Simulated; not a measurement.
CsCl-type HfGa

Method: PBE, scalar-relativistic; no spin polarisation; PAW, 420 eV, Γ-centred 10×10×10 mesh, 0.05 eV Gaussian smearing; PAW files: the program's generated set soft_2.

```xyz
2
Lattice="3.3430 0.0000 0.0000 0.0000 3.3430 0.0000 0.0000 0.0000 3.3430" Properties=species:S:1:pos:R:3 pbc="T T T"
Hf    0.0000    0.0000    0.0000
Ga    1.6715    1.6715    1.6715
```

The start was a prototype's sites filled with these elements. The Crystallography Open Database lists the compound in space group Pbcm, so this is a trial structure.

The cell is relaxed to zero pressure at this level.

The cell has space group Pm-3m (read at 0.01 Å). In it the stress is 0.00, 0.00, 0.00, 0.00, 0.00, 0.00 GPa and the largest force component 0.000 eV/Å. Each change below starts from this cell, without further relaxation. Stress is in GPa, positive in compression, in the order xx, yy, zz, yz, xz, xy; energies are counted from the cell above and are free energies with the smearing's entropy, which match forces and stress in a metal.

Question: What happens when atom 1 (Hf) is moved by 0.05 Å along y?

Answer: The energy changes by 6.2 meV per cell, and the force on it along the shift is -0.247 eV/Å (−F/u = 4.95 eV/Å²). Stress: 0.16, -0.02, 0.16, 0.00, 0.00, 0.00.
```
atom  Fx (eV/Å)      Fy     Fz
 Hf1      0.000  -0.247  0.000
 Ga2      0.000   0.247  0.000
```
In a harmonic crystal the energy would rise by −½F·u = ½ × 4.95 × 0.05² eV = 6.2 meV, which matches.

Question: What happens when atom 2 (Ga) is moved by 0.05 Å along x?

Answer: The energy changes by 6.2 meV per cell, and the force on it along the shift is -0.247 eV/Å (−F/u = 4.95 eV/Å²). Stress: -0.02, 0.16, 0.16, 0.00, 0.00, 0.00.
```
atom  Fx (eV/Å)     Fy     Fz
 Hf1      0.247  0.000  0.000
 Ga2     -0.247  0.000  0.000
```
In a harmonic crystal the energy would rise by −½F·u = ½ × 4.95 × 0.05² eV = 6.2 meV, which matches.

Question: What stress follows from an engineering strain of 1 % in yz, atoms carried along?

Answer: 0.05, 0.01, 0.01, 0.03, 0.00, 0.00 GPa; the energy changes by -0.1 meV per cell.
The stress changes with the wrong sign for a stable crystal (a clamped-atom constant of about -3.4 GPa), so the cell is unstable against this strain on this mesh; in a metal a finer mesh can change the sign.

Question: What stress follows from an engineering strain of -1 % in xz, atoms carried along?

Answer: 0.01, 0.05, 0.01, 0.00, -0.03, 0.00 GPa; the energy changes by -0.1 meV per cell.
The stress changes with the wrong sign for a stable crystal (a clamped-atom constant of about -3.4 GPa), so the cell is unstable against this strain on this mesh; in a metal a finer mesh can change the sign.

Question: All atoms and the cell are disturbed at random:
```
CELL_PARAMETERS angstrom
3.35080 0.01342 0.01789
0.01342 3.29868 0.01377
0.01789 0.01377 3.31272
ATOMIC_POSITIONS crystal
Hf 0.01018 0.98822 0.98509
Ga 0.48982 0.51178 0.51491
```
Give the energy change, the stress and the forces.

Answer: 59.9 meV per cell; stress 4.30, 2.50, 2.51, 0.48, -0.63, -0.46 GPa.
| atom | Fx (eV/Å) | Fy | Fz |
| --- | --- | --- | --- |
| Hf1 | -0.425 | 0.419 | 0.541 |
| Ga2 | 0.425 | -0.419 | -0.541 |

Question: All atoms and the cell are disturbed at random:
```
CELL_PARAMETERS angstrom
3.31048 -0.02239 -0.00050
-0.02239 3.39862 0.00526
-0.00050 0.00526 3.34726
ATOMIC_POSITIONS crystal
Hf 0.97390 0.04482 0.95582
Ga 0.52610 0.45518 0.54418
```
Give the energy change, the stress and the forces.

Answer: 581.5 meV per cell; stress 9.35, 6.92, 5.79, -6.18, 3.64, -3.79 GPa.
```tsv
atom	Fx (eV/Å)	Fy	Fz
Hf1	1.151	-1.950	1.849
Ga2	-1.151	1.950	-1.849
```

Spin–orbit coupling, which matters for such heavy elements, is left out.

Time and hardware: 7 timed runs behind this (PBE single point; inputs of 2 atoms) needed 4.3 to 23 s of wall time each (median 7.6 s), on 2 threads of Arm Neoverse V2. Launch command: `dft run input.yaml --threads 2 --pin off --max-ram 2662MiB --backend cpu --events-out ev --progress --plain --runs-dir out`. The hosts were shared with other jobs. The program was a development build.
